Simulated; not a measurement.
YGe:
```
CELL_PARAMETERS angstrom
      2.14882    -5.37920     0.00000
      2.14882     5.37920     0.00000
      0.00000     0.00000     3.96330
ATOMIC_POSITIONS crystal
  Ge 0.58504 0.41496 0.75000
  Ge 0.41496 0.58504 0.25000
  Y  0.86163 0.13837 0.75000
  Y  0.13837 0.86163 0.25000
```

Relaxed with PBE. Special points in fractions of this cell's reciprocal vectors: Γ (0.000, 0.000, 0.000); Y (-0.500, 0.500, 0.000); C0 (-0.290, 0.710, 0.000); Σ0 (0.290, 0.290, 0.000); Z (0.000, 0.000, 0.500); A0 (0.290, 0.290, 0.500); E0 (-0.290, 0.710, 0.500); T (-0.500, 0.500, 0.500); S (0.000, 0.500, 0.000); R (0.000, 0.500, 0.500).

**Question.** List the band energies nearest the Fermi level at these points for PBE in a plane-wave PAW code.

**Answer.** In eV from the Fermi level; about four levels below and three above (degenerate sets whole), none deeper than 8.9 eV; points with the same levels are listed once.

| k | below | above |
|---|---|---|
| Γ | -2.84 -1.93 -1.21 -0.95 | 0.30 0.53 1.40 |
| Y | -1.63 -1.47 -0.84 -0.77 | 1.30 1.85 1.87 |
| C0 | -4.37 -2.36 -2.14 -2.02 | 0.31 0.77 0.92 |
| Z | -1.98 -1.98 -1.10 -1.10 | 2.70 2.70 3.67 3.67 |
| A0 | -2.07 -2.07 -0.25 -0.25 | 2.11 2.11 3.70 3.70 |
| T | -1.57 -1.57 -0.13 -0.13 | 1.88 1.88 2.38 2.38 |
| S | -4.28 -3.02 -2.13 -1.94 | 0.12 1.06 1.42 |
| R | -2.17 -2.17 -0.56 -0.56 | 3.07 3.07 3.24 3.24 |

Space group Cmcm. A made-up cell: these elements were put on the sites of a structure type; the Crystallography Open Database copy checked does not list it. Its standing as an ambient phase is unchecked. The PBE relaxation kept the symmetry of its start; its stability against distortions is not shown here. No spin polarisation was allowed. The volume moved by -16 % from the start of the relaxation. Spin–orbit coupling is left out wherever it is not named.

Potentials: the later of the program's two PAW sets.
